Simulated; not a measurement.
A run. Input:

Input:
```yaml
crystal:
  lattice:
    - [0.0, 2.58, 2.58]
    - [2.58, 0.0, 2.58]
    - [2.58, 2.58, 0.0]
  atoms:
    - { symbol: Ce, position: [0.0, 0.0, 0.0], spin: 1.0 }
kpoints:
  mp_grid: { grid: [11, 11, 11] }
basis: { xc_grid: 2 }
hamiltonian:
  xc: pbesol
  pseudopotentials: { paw: { folder: ./paw }, kind: paw }
magnetization: { spin_polarized: true }
scf:
  occupations: { method: gaussian, width: 0.1 }
relax:
  f_tol: 0.02
  max_steps: 150
  cell: {}
output: { eigenvalues: true, populations: true }
```

Output (shortened):

```
Ce: projections on atomic orbitals take those of the free atom [Kr 4d10] 4f1 5s2 5p6 5d1 6s2, of charge +0.00 (hamiltonian.pseudopotentials.projection_atoms) …
Pseudopotential: Ce, paw, valence charge 12
Functional definition: PBEsol
Crystal: 1 atoms, lattice volume = 34.347 Å³
Basis set: ecut = 420 eV, 645 PW (Γ), exchange–correlation on 50×50×50 points (8 copies of the dense FFT grid, shifted against one another)
Bands: 16, of which v1, the nominal top of the filled ones, is band 6 counted from 1 (5 counted from 0)
Symmetry: 48 space group operations
Space group: Fm-3m (ITA 225), of the structure as read, at distance tolerance 3.3e-5 Å
k-points: 56 of 1331
Starting moments: Σ|m| = 1 μB on 1 of 1 site
Mixer restart at iter 1: flushing history
the search or the solves at the SCF's close seem to have found levels that the self-consistency loop had missed (the run counts 2) …
SCF 1 converged in 13 iterations: F = -6484.689014 eV  dr2 = 1.34e-10
relax step   1: F+E_penalty+E_count = -6484.68901446 eV  Δ(F+E_penalty+E_count) = +0.000e0 eV  max|allowed force component| = 0.000e0 eV/Å  Δτ_max = 0.0000 Å  P = -7.955 GPa  Ω = 34.347 Å³  (13 SCF iters, dr2 threshold 1.00e-7 eV, accepted)
Crystal: 1 atoms, lattice volume = 29.567 Å³
Basis set: ecut = 420 eV, 561 PW (Γ), exchange–correlation on 50×50×50 points (8 copies of the dense FFT grid, shifted against one another)
Starting moments: Σ|m| = 1 μB on 1 of 1 site; this step starts from the density that it was given
WARN: the starting moments were not kept: the SCF closed with an absolute magnetisation of 4.1e-6 μB, where they sum to 1 μB in size (1 site) …
SCF 2 converged in 10 iterations: F = -6484.920829 eV  dr2 = 2.03e-9
relax step   2: F+E_penalty+E_count = -6484.92082858 eV  Δ(F+E_penalty+E_count) = -2.318e-1 eV  max|allowed force component| = 0.000e0 eV/Å  Δτ_max = 0.0000 Å  P = -6.758 GPa  Ω = 29.567 Å³  energy of the carried Pulay correction = +7.430e-5 eV  (10 SCF …
Crystal: 1 atoms, lattice volume = 25.250 Å³
Basis set: ecut = 420 eV, 531 PW (Γ), exchange–correlation on 50×50×50 points (8 copies of the dense FFT grid, shifted against one another)
the starting moments were not kept: the SCF closed with an absolute magnetisation of 2.4e-6 μB, where they sum to 1 μB in size (1 site) …
SCF 3 converged in 9 iterations: F = -6485.049808 eV  dr2 = 3.70e-8
relax step   3: F+E_penalty+E_count = -6485.04980825 eV  Δ(F+E_penalty+E_count) = -1.290e-1 eV  max|allowed force component| = 0.000e0 eV/Å  Δτ_max = 0.0000 Å  P = -2.116 GPa  Ω = 25.250 Å³  energy of the carried Pulay correction = +1.517e-4 eV  (9 SCF iters, …
Crystal: 1 atoms, lattice volume = 23.678 Å³
Basis set: ecut = 420 eV, 459 PW (Γ), exchange–correlation on 50×50×50 points (8 copies of the dense FFT grid, shifted against one another)
the starting moments were not kept: the SCF closed with an absolute magnetisation of 1.2e-6 μB, where they sum to 1 μB in size (1 site) …
SCF 4 converged in 9 iterations: F = -6485.057047 eV  dr2 = 7.64e-11
relax step   4: F+E_penalty+E_count = -6485.05704690 eV  Δ(F+E_penalty+E_count) = -7.239e-3 eV  max|allowed force component| = 0.000e0 eV/Å  Δτ_max = 0.0000 Å  P = +0.803 GPa  Ω = 23.678 Å³  energy of the carried Pulay correction = +1.827e-4 eV  (9 SCF iters, …
Crystal: 1 atoms, lattice volume = 24.067 Å³
the starting moments were not kept: the SCF closed with an absolute magnetisation of 2.8e-6 μB, where they sum to 1 μB in size (1 site) …
SCF 5 converged in 8 iterations: F = -6485.057988 eV  dr2 = 3.76e-10
relax step   5: F+E_penalty+E_count = -6485.05798752 eV  Δ(F+E_penalty+E_count) = -9.406e-4 eV  max|allowed force component| = 0.000e0 eV/Å  Δτ_max = 0.0000 Å  P = -0.010 GPa  Ω = 24.067 Å³  energy of the carried Pulay correction = +1.749e-4 eV  (8 SCF iters, …
Crystal: 1 atoms, lattice volume = 24.067 Å³
Basis set: ecut = 420 eV, 459 PW (Γ), exchange–correlation on 48×48×48 points (8 copies of the dense FFT grid, shifted against one another)
the starting moments were not kept: the SCF closed with an absolute magnetisation of 1.1e-8 μB, where they sum to 1 μB in size (1 site) …
SCF 6 converged in 8 iterations: F = -6485.057743 eV  dr2 = 1.27e-13
relax step   6: F+E_penalty+E_count = -6485.05774279 eV  Δ(F+E_penalty+E_count) = +2.447e-4 eV  max|allowed force component| = 0.000e0 eV/Å  Δτ_max = 0.0000 Å  P = -0.007 GPa  Ω = 24.067 Å³  stress off target by 7.00e-3 GPa  SCF on the basis re-selected at …
the relaxation's final electronic state is not compared with the one that a single-point calculation of its input finds at the relaxed geometry …
SCF converged after 8 iterations
Magnetization:  0.0000 μB (6.0000 up, 6.0000 down)
Absolute magnetization: 0.0000 μB (∫|ρ↑−ρ↓|, with the PAW one-centre terms)
Spin contamination: 0.0000 ħ² per cell (⟨S²⟩ above its minimum at these occupations)
Per-site moments (μB) at R_I (Å): [(-5.560271915758711e-9, 1.3368068570596139)]
Free energy (F): -6485.057743 eV
Harris-Foulkes:  -6485.057743 eV  (|F-HF|=9.09e-13)
Internal energy: -6485.049466 eV  (E = F + TS)
E sigma→0 (E₀):  -6485.053604 eV
Entropy (-TS):   -0.008277 eV (-8.277 meV/atom)
Fermi energy:    17.427339 eV
--- Per-component energies (eV) ---
  E_band       = 33.686289
  E_kinetic    = 238.854139
  E_local      = -270.750126  (includes V_loc(G=0)·N_el)
  E_nonlocal   = 112.380998
  E_hartree    = 107.367758
  E_xc         = -145.858981
  E_vxc        = -172.035665  (∫ρ·V_xc dr)
  E_paw        = -5490.096916  (= ΣΔE_a)
  E_vpaw       = -89.498566  (= ΣTr[D̂ρ^β])
  E_aug_tail   =  0.000000  (compensation charges beyond the density's cutoff)
  E_ewald      = -1037.172187
  E_core_change = 0.225850  (= ΣΔE_core)
  E_smearing   = -0.008277  (= −TS)
  E_closure    = 0.000000  (closes the sum)
  Σ components = -6485.057743   (vs F -6485.057743, Δ=0.00e0)
--- Forces (eV/Å), atoms counted from 1 ---
  atom   1  Ce     0.00000000     0.00000000     0.00000000
  max |Σ_I F_I| component: 0.0 eV/Å
--- Stress (GPa, compression-positive) ---
       -0.007005       0.000000       0.000000
        0.000000      -0.007005       0.000000
        0.000000       0.000000      -0.007005
  P = ⅓ Tr σ = -0.0070 GPa (-0.070 kbar)
--- Band table (eV; the first three rows and the last of 112) ---
  k-point 0 ↑: bands = ["-17.4464", "1.9065", "1.9065", "1.9065", "14.8227", "17.1343", "17.8460", "17.8460", "17.8460", "18.7284", "18.7284", "18.7284", "19.1334", "19.1334", "19.1334", "22.9657"]
  k-point 1 ↑: bands = ["-17.3933", "1.5505", "1.8675", "1.8675", "15.2352", "17.0122", "17.8054", "17.8603", "17.8603", "18.4686", "18.4686", "18.7306", "19.2006", "19.5404", "19.5404", "22.8063"]
  k-point 2 ↑: bands = ["-17.2469", "0.6783", "1.7651", "1.7651", "15.8552", "17.1048", "17.6962", "17.9038", "17.9038", "18.2287", "18.2287", "18.7364", "19.4740", "19.9715", "19.9715", "22.7411"]
  k-point 55 ↓: bands = ["-16.4716", "-0.6570", "-0.4800", "0.5366", "15.9915", "17.3396", "17.6202", "17.6648", "18.1906", "18.2412", "18.4858", "18.6297", "19.1022", "19.9358", "22.2484", "26.8201"]
--- Relaxed structure (5 steps of the walk, 5 accepted, 1 SCFs on fresh bases) ---
  F+E_penalty+E_count = -6485.05774279 eV   max|allowed force component| = 0.000e0 eV/Å   (the final SCF, on the basis selected at the relaxed cell)
  cell:  # Å, volume = 24.0668 Å³
    - [0.0, 2.2915519848812815, 2.2915519848812815]
    - [2.2915519848812815, 0.0, 2.2915519848812815]
    - [2.2915519848812815, 2.2915519848812815, 0.0]
  atoms:
    - { symbol: Ce, position: [0.0, 0.0, 0.0] }
--- Löwdin populations: 1 site ---
  site symbol       q [e]    m [muB]
     0     Ce     11.9790     0.0000
  spilling = 0.001749 (of n_electrons = 12.000000)
```

Cost: roughly 24 core-seconds on shared cores.

The PBEsol relaxation kept the symmetry of its start. The workflow began spin-polarised and lost its moments. The 4f shell is in the valence. No Hubbard U is applied. Spin–orbit coupling is left out wherever it is not named.

Potentials: the earlier of the program's two PAW sets. The files were generated under PBE; for other functionals the program regenerates the frozen cores, and for LDA and PBEsol the local potential too.

The program is a plane-wave DFT code.
